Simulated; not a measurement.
Input file of a DFT run on PaSb with the program:

```yaml
crystal:
  lattice:
    - [0.0, 3.1996003053, 3.1996003053]
    - [3.1996003053, 0.0, 3.1996003053]
    - [3.1996003053, 3.1996003053, 0.0]
  atoms:
    - { symbol: Pa, position: [0.5, 0.5, 0.5], spin: 1.78 }
    - { symbol: Sb, position: [0.0, 0.0, 0.0] }
basis:
  ecutwfc: 420
  ecutrho_ratio: 4
kpoints:
  mp_grid: { grid: [8, 8, 8] }
hamiltonian:
  xc: pbe
  hubbard:
    sites:
      - { species: Pa, l: f, u_eff: 3.0, starting_ns: start.occupation_matrices }
    ns_hold: { iters: 6 }
scf:
  occupations: { method: gaussian, width: 0.05 }
  lower_state_search: "off"
output:
  forces: true
  stress: true
  eigenvalues: true
  populations: true
  hubbard: { sites: [{ species: Pa, l: f }] }
magnetization:
  spin_polarized: true
```

The file start.occupation_matrices holds the open shells' occupation matrices from the run at the neighbouring geometry.

The cell was built from a prototype; rock salt is the usual structure of such lanthanide and actinide compounds.

Predict the main results.

Pressure 0.0 GPa, gap on the mesh zero (metallic), site spin moments Pa 1.56 μB (PBE+U, scalar-relativistic).

What the program printed, in part:

```
Sb: projections on atomic orbitals take those of the free atom [Kr] 4d10 5s2 5p3, of charge +0.00 (hamiltonian.pseudopotentials.projection_atoms); the dataset's partial waves leave at most 3.6e-6 of an orbital's norm unspanned inside its sphere
hamiltonian.hubbard.sites[].starting_ns: atoms 0 take their starting occupation matrices from start.occupation_matrices, whose run converged
band count auto-derived: 24, from the close of a first SCF at 19 (N_el = 28.0; filled up to band 14; 19 by the electrons, moments and atoms)
Pseudopotentials: kind: paw
Pseudopotential: Pa, paw, valence charge 13, recommended cutoff 420 eV (normal), Pa.paw
Pseudopotential: Sb, paw, valence charge 15, recommended cutoff 420 eV (normal), Sb.paw
Crystal: 2 atoms, lattice volume = 65.511 Å³
Basis set: ecut = 420 eV, 1243 PW (Γ), exchange–correlation on 64×64×64 points (8 copies of the dense FFT grid, shifted against one another)
Bands: 19, of which v1, the nominal top of the filled ones, is band 14 counted from 1 (13 counted from 0)
Symmetry: 8 space group operations
k-points: 95 of 512
Initial density: superposition of atomic densities (chi_scale 0.1, normalization cell)
Starting moments: Σ|m| = 1.78 μB on 1 of 2 sites
Initial wavefunctions: pseudopotential atomic-orbital guess
Functional: x = pbe(κ = 0.804, μ = 0.21951), c = pbe(β = 0.06672)
iter 1 solved again at ethr=2.05e-3 eV; its pass at ethr=3.10e-3 eV (dr2=5.73e-1 eV) is discarded
```

```
SCF iter   1: F=—  HF=-20131.536397 eV  |F-HF|=—  |Δ(HF+E_count)|=         —  Δρ=4.38e-2 (↑4.38e-2 ↓2.20e-2)  dr2=5.71e-1  dr2_m=5.22e-1  M=1.834 μB ∫|m|=1.923 μB  β_m=1.00  ethr=2.05e-3  ⟨swp⟩=1.0  Hψ=21331  notcnv=0
SCF iter   2: F=—  HF=-20131.669973 eV  |F-HF|=—  |Δ(HF+E_count)|=   1.34e-1  Δρ=1.79e-2 (↑1.79e-2 ↓1.09e-2)  dr2=3.69e-1  dr2_m=1.22e-2  M=1.795 μB ∫|m|=1.922 μB  β_m=1.00  ethr=2.04e-3  ⟨swp⟩=2.7  Hψ=6053  notcnv=0  defer=24
SCF iter   3: F=—  HF=-20131.718644 eV  |F-HF|=—  |Δ(HF+E_count)|=   4.87e-2  Δρ=1.27e-2 (↑1.27e-2 ↓3.88e-3)  dr2=1.70e-1  dr2_m=1.65e-2  M=1.726 μB ∫|m|=1.822 μB  β_m=0.30  ethr=1.32e-3  ⟨swp⟩=3.8  Hψ=9852  notcnv=0  defer=74
SCF iter   4: F=—  HF=-20131.759639 eV  |F-HF|=—  |Δ(HF+E_count)|=   4.10e-2  Δρ=7.61e-3 (↑7.61e-3 ↓3.33e-3)  dr2=8.47e-2  dr2_m=3.76e-3  M=1.748 μB ∫|m|=1.848 μB  β_m=0.30  ethr=6.09e-4  ⟨swp⟩=2.3  Hψ=5155  notcnv=0  defer=125
SCF iter   5: F=—  HF=-20131.782905 eV  |F-HF|=—  |Δ(HF+E_count)|=   2.33e-2  Δρ=2.00e-3 (↑2.00e-3 ↓1.82e-3)  dr2=6.73e-3  dr2_m=3.69e-5  M=1.755 μB ∫|m|=1.872 μB  β_m=0.30  ethr=3.02e-4  ⟨swp⟩=3.1  Hψ=5305  notcnv=0  defer=129
SCF iter   6: F=—  HF=-20131.800475 eV  |F-HF|=—  |Δ(HF+E_count)|=   1.76e-2  Δρ=2.14e-3 (↑2.14e-3 ↓5.30e-4)  dr2=4.14e-3  dr2_m=8.75e-4  M=1.767 μB ∫|m|=1.895 μB  β_m=1.00  ethr=2.40e-5  ⟨swp⟩=2.5  Hψ=6734  notcnv=0  defer=131
SCF iter   7: F=—  HF=-20131.806988 eV  |F-HF|=—  |Δ(HF+E_count)|=   6.51e-3  Δρ=9.24e-4 (↑9.24e-4 ↓4.35e-4)  dr2=1.77e-3  dr2_m=4.15e-5  M=1.766 μB ∫|m|=1.896 μB  β_m=1.00  ethr=1.48e-5  ⟨swp⟩=2.6  Hψ=5821  notcnv=0  defer=134
Mixer restart at iter 7: flushing history
SCF iter   8: F=—  HF=-20131.811339 eV  |F-HF|=—  |Δ(HF+E_count)|=         —  Δρ=2.45e-4 (↑1.59e-4 ↓2.45e-4)  dr2=5.49e-5  dr2_m=1.17e-5  M=1.761 μB ∫|m|=1.890 μB  β_m=0.30  ethr=6.32e-6  ⟨swp⟩=2.3  Hψ=5779  notcnv=0  defer=132
Mixer restart at iter 8: flushing history
...
SCF 1, on 19 bands, converged in 14 iterations: F = -20131.816195 eV; the run's SCF on all bands comes behind
SCF iter   1: F=—  HF=-20131.816195 eV  |F-HF|=—  |Δ(HF+E_count)|=         —  Δρ=7.22e-6 (↑7.22e-6 ↓2.85e-6)  dr2=4.87e-8  dr2_m=7.96e-9  M=1.757 μB ∫|m|=1.882 μB  β_m=0.30  ethr=2.24e-7  ⟨swp⟩=3.2  Hψ=33261  notcnv=0
SCF iter   2: F=-20131.816195 eV  HF=-20131.816195 eV  |F-HF|=3.16e-9  |Δ(HF+E_count)|=   8.72e-8  Δρ=5.37e-6 (↑5.37e-6 ↓2.15e-6)  dr2=2.74e-8  dr2_m=3.88e-9  M=1.757 μB ∫|m|=1.882 μB  β_m=0.65  ethr=1.74e-10  ⟨swp⟩=6.4  Hψ=18697  notcnv=0
SCF iter   3: F=-20131.816195 eV  HF=-20131.816195 eV  |F-HF|=7.45e-9  |Δ(HF+E_count)|=   2.40e-8  Δρ=2.67e-6 (↑2.67e-6 ↓7.90e-7)  dr2=3.47e-9  dr2_m=9.64e-10  M=1.757 μB ∫|m|=1.882 μB  ethr=9.80e-11  ⟨swp⟩=2.0  Hψ=14336  notcnv=0
```

```
SCF 2 converged in 3 iterations: F = -20131.816195 eV  dr2 = 3.47e-9
SCF converged after 17 iterations (14 of them on 19 bands)
Magnetization: 1.7567 μB (14.8783 up, 13.1217 down)
Absolute magnetization: 1.8809 μB (∫|ρ↑−ρ↓|, with the PAW one-centre terms)
Per-site moments (μB) at R_I (Å): [(1.56146, 1.31984), (-0.04779, 1.31984)]
Free energy (F): -20131.816195 eV
E sigma→0 (E₀):  -20131.815487 eV
Entropy (-TS):   -0.001415 eV (-0.707 meV/atom)
Fermi energy:    12.013398 eV
--- Per-component energies (eV) ---
  E_band       = -172.860128
  E_kinetic    = 451.622934
  E_local      = -2141.377786  (includes V_loc(G=0)·N_el)
  E_nonlocal   = 569.405410
  E_hartree    = 913.817695
  E_xc         = -367.921675
  E_vxc        = -267.451831  (∫ρ·V_xc dr)
  E_hubbard    = 0.652870  (on-site DFT+U / exact-exchange correction)
  E_vhub       = -1.485258  (the Hubbard potential's part of the band-sum identity)
  E_paw        = -17047.402030  (= ΣΔE_a)
  E_vpaw       = -611.210135  (= ΣTr[D̂ρ^β])
  E_aug_tail   = 0.000002  (compensation charges beyond the density's cutoff)
  E_ewald      = -2510.612201
  E_smearing   = -0.001415  (= −TS)
--- Specified on-site occupations, and those of the state reported ---
  electrons in the specified blocks: 1.8867 specified, 1.8607 found
  site 0 (l=f) ↑: largest change of an orbital's occupation 0.0250; electrons 1.7937 specified, 1.7584 found; spectral distance 0.0301
  site 0 (l=f) ↓: largest change of an orbital's occupation 0.0020; electrons 0.0930 specified, 0.1023 found; spectral distance 0.0037
--- Forces (eV/Å), atoms counted from 1 ---
  atom   1  Pa     0.00000000     0.00000000     0.00000000
  atom   2  Sb     0.00000000     0.00000000     0.00000000
--- Stress (GPa, compression-positive) ---
       -0.661003       0.000000      -0.001269
        0.000000       1.240376       0.000000
       -0.001269       0.000000      -0.661003
  P = ⅓ Tr σ = -0.0272 GPa (-0.272 kbar)
--- Löwdin populations: 2 sites ---
  site symbol       q [e]    m [muB]
     0     Pa     13.0141     1.8777
     1     Sb     14.9426    -0.1328
--- Occupation matrices: 1 shell (run DFT+U table (all-electron-ortho-atomic); ε = 2.00e-2, under-converged) ---
  Pa0 f_5F up     Tr n = 1.7584  λ = 0.009 0.012 0.012 0.014 0.025 0.843 0.844
  Pa0 f_5F dn     Tr n = 0.1023  λ = 0.003 0.011 0.011 0.011 0.022 0.022 0.024
```

With a Hubbard U or exact exchange the result depends on the state in which the open shell ends, and a lower one can't be excluded. These numbers lack spin–orbit coupling. The order of the orbitals lowers the symmetry, along an axis that is one of several equivalent ones. Site moments are of spin, integrated over atomic spheres. A U this large suits insulating oxides and halides; in metallic or weakly ionic compounds it tends to overlocalise the f shell and to swell the cell, often by several per cent. Moments, order and f weight that it makes in a metal aren't predictions. Only parallel moments were tried, so the real magnetic order may be another.

The PBE+U single point behind this (2 atoms in its input) needed 60 s of wall time on 4 threads (processor not recorded). The program was a development build.
